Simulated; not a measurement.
**Relaxing ThIn3 in the AuCu3-type structure**

Method: LDA, scalar-relativistic; no spin polarisation; PAW, 420 eV, 6×6×6 k-mesh, Gaussian smearing of 0.05 eV. The datasets are the program's generated set soft_2.

The start was a prototype's sites filled with these elements; the Crystallography Open Database holds the compound in this structure.

The start:

```
Th In
1.0
     5.08889    0.00000    0.00000
     0.00000    5.08889    0.00000
     0.00000    0.00000    5.08889
Th In
1 3
Direct
  0.00000 0.00000 0.00000
  0.00000 0.50000 0.50000
  0.50000 0.50000 0.00000
  0.50000 0.00000 0.50000
```

The steps in volume:

```
run  level  k-mesh        kind  V (Å³/atom)  P (GPa)  E − E(final) (meV/atom)  gap on the mesh (eV)
  1    LDA   6×6×6  fixed cell        32.95    -11.6                    267.0                 metal
  2    LDA   6×6×6  fixed cell        31.30    -10.8                    151.2                 metal
  3    LDA   6×6×6  fixed cell        29.73     -9.6                     51.3                 metal
  4    LDA   6×6×6  fixed cell        28.83     -8.6                      0.0                 metal
```

At this volume the pressure is -8.6 GPa, so the search was stopped short, and this level's equilibrium lies at a smaller volume.

The final structure (symmetry read at 0.01 Å). It takes space group Pm-3m (No. 221, cubic). The conventional cell has a = 4.867 Å, b = 4.867 Å, c = 4.867 Å, α = 90.00°, β = 90.00°, γ = 90.00°. Th (site symmetry m-3m) is surrounded by 12 In at 3.44 Å. In (site symmetry 4/mmm) has 4 Th at 3.44 Å and 8 In at 3.44 Å as nearest neighbours. (Neighbours are counted to 15 % beyond the shortest distance.)

- At the final geometry the gap, band path included, is zero (metallic).
- The runs in the table took roughly 0.5 core-minutes.

**What lies behind the numbers.**

The calculation's cell holds 51 valence electrons, an odd number. Without magnetic order each band takes two, so one stays part-filled and the crystal must be a metal. (Only strong correlation, outside this picture, could make a Mott insulator of it.)

These numbers lack spin–orbit coupling.
